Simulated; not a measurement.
Relaxed candidate structures of PtS2:

A. R3m, hexagonal axes (No. 160), hR3; a = 3.3969 Å, b = 3.3969 Å, c = 14.5066 Å, α = 90.00°, β = 90.00°, γ = 120.00°; Pt 3a (0.000, 0.000, 0.997); S 3a (0.000, 0.000, 0.236); S 3a (0.000, 0.000, 0.434)

B. P-3m1 (No. 164), hP3, CdI2 type; a = 3.559 Å, b = 3.559 Å, c = 4.385 Å, α = 90.00°, β = 90.00°, γ = 120.00°; Pt 1a (0.000, 0.000, 0.000); S 2d (0.667, 0.333, 0.271)

C. P6₃/mmc (No. 194), hP6; a = b = 3.3529 Å, c = 10.1097 Å, α = β = 90.00°, γ = 120.00°; Pt 2c (0.333, 0.667, 0.250); S 4f (0.667, 0.333, 0.106)

**Question.** Rank these by energy per atom (lowest first), as PBEsol-D3(BJ) (plane waves to 420 eV, PAW, scalar-relativistic) gives it.

**Answer.** B (reference, the lowest among the structures calculated here), A (+0.52 eV/atom), C (+0.55 eV/atom)

Each run could gain symmetry but not lose that of its start, so entries can be saddle points. From databases, or of a type measured for this composition: P-3m1, hP3, CdI2 type; the others are generated cells (placed on structure types, drawn at random, substituted or restacked) that were not matched to a known phase here. At this level the layers of B relax much closer together than in measured PtS2, so its c axis is far too short. Static energies at zero pressure. No spin polarisation in the result.
